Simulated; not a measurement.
## Is this BaTlH5 stable against decomposition?

Level of theory: DFT PBE, scalar-relativistic, plane waves, PAW. All cells share a 420 eV cutoff and Γ-centred k meshes spaced at most about 0.3 Å⁻¹ (about 0.25 or finer for metals, 2π included). No spin polarisation.

Formation energies are uncorrected and refer to the elements' standard structures at the same level (H₂ as a molecule).

All energies are static (0 K, no zero-point motion). Spin–orbit coupling, which can matter for Tl, is left out. With hydrogen, zero-point motion can shift formation energies by some tens of meV/atom.

The competitors are the elements and 3 reference phases of this chemical system (from databases or known types: BaH2, BaTl2, BaTl4), relaxed at the same level; other known phases may be missing.

The candidate was reached from: YbIn5Co type (P4/mmm).

```
CELL_PARAMETERS angstrom
3.69861 0.00000 0.00000
0.00000 3.69861 0.00000
0.00000 0.00000 6.99039
ATOMIC_POSITIONS crystal
Ba 0.00000 0.00000 0.00000
Tl 0.00000 0.00000 0.50000
H 0.50000 0.50000 0.00000
H 0.50000 0.00000 0.31728
H 0.00000 0.50000 0.31728
H 0.50000 0.00000 0.68272
H 0.00000 0.50000 0.68272
```

Question: Where does it stand against these competitors?

Answer: Not stable. Its formation energy is 0.325 eV/atom. The lowest competing mixture at this composition is this:

| phase | space group | source | share of atoms | ΔE_f (eV/atom) |
| --- | --- | --- | --- | --- |
| Tl | - | element | 0.1429 | -0.0014 |
| H₂ gas | - | element | 0.4286 | 0.000 |
| BaH2 | Pnma (No. 62) | Materials Project | 0.4286 | -0.511 |

The lowest database cell of Tl (-0.0014) lies slightly below the reference, hence the non-zero entry.

The mixture lies at -0.219 eV/atom, and the candidate lies 0.54 eV/atom above it. The candidate matches no cell in the subsets of the Crystallography Open Database and the Materials Project at hand. Such a cell could exist only far from equilibrium.
